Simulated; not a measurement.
# MgV₂O₆ at several levels of theory

One geometry, relaxed with PBE, and single points on it; plane waves with PAW potentials, scalar-relativistic unless the row names spin-orbit coupling. Collinear spin, which adds to the cost, in r2SCAN, PBE+U (no moment survived); no spin polarisation in PBE, PBEsol. +U rows take U_eff V 3.25 eV on the d shells. Meshes are on the primitive cell of 9 atoms. Gaps are the least over mesh and band path; pressure is positive in compression. Smearing is Gaussian, 0.02 eV.

```xyz
9
Lattice="5.0099 -1.7398 0.6842 5.0099 1.7398 0.6842 -1.7739 0.0000 6.8553" Properties=species:S:1:pos:R:3 pbc="T T T"
Mg    0.0000    0.0000    0.0000
V     6.8380    0.0000    3.1216
V     1.4079    0.0000    5.1021
O     8.3954    0.0000    2.6156
O    -0.1494    0.0000    5.6081
O     6.7805    0.0000    5.2155
O     1.4654    0.0000    3.0082
O     5.8405    0.0000    1.7558
O     2.4055    0.0000    6.4679
```

| level | cutoff (eV) | k mesh | gap (eV) | pressure (GPa) | rough cost with bands (core-min) |
| --- | --- | --- | --- | --- | --- |
| PBE | 420 | 8×8×4 | 2.47 | 0.0 | 6 |

Task: What do r2SCAN, PBE+U, PBEsol give on the same cell?

Result:
| level | cutoff (eV) | k mesh | gap (eV) | pressure (GPa) | rough cost with bands (core-min) |
| --- | --- | --- | --- | --- | --- |
| r2SCAN | 500 | 8×8×4 | 2.77 | -4.2 | 20 |
| PBE+U | 420 | 8×8×4 | 2.66 | 0.6 | 13 |
| PBEsol | 420 | 8×8×4 | 2.44 | -4.0 | 6 |

Hardware used for the timed runs behind this: 2 threads of Arm Neoverse N1. The hosts were shared with other jobs. The program was a development build.
